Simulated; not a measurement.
Li₃In₂ in space group R-3m (No. 166; Li on 3a, Li on 6c, In on 6c) at seven volumes, DFT-PBE with PAW potentials, shape and atoms relaxed at each. One row is withheld.

| V (Å³/atom) | P (GPa) |
|---|---|
| 17.535 | 3.56 |
| 18.113 | 2.18 |
| 18.691 | 1.01 |
| 19.269 | 0.00 |
| 19.847 | -0.86 |
| 20.425 | ? |
| 21.003 | -2.22 |

Q: Fit the shown pressures and predict the withheld one.

A: P = (3/2)B₀(x^(7/2) − x^(5/2))[1 + (3/4)(B′ − 4)(x − 1)] with x = (V₀/V)^(2/3). Least squares on the six rows gives V₀ = 19.270 Å³/atom, B₀ = 30.9 GPa, B′ = 4.22. At V = 20.425, x = 0.9619 and P = -1.59 GPa. The run itself gave -1.60 GPa.

The workflow started from an entry of the Crystallography Open Database (COD). Its standing as an ambient phase is unchecked. The cell was relaxed with PBE under the symmetry of its start; whether a distortion lowers the energy is not shown.

Potentials: the later of the program's two PAW sets.
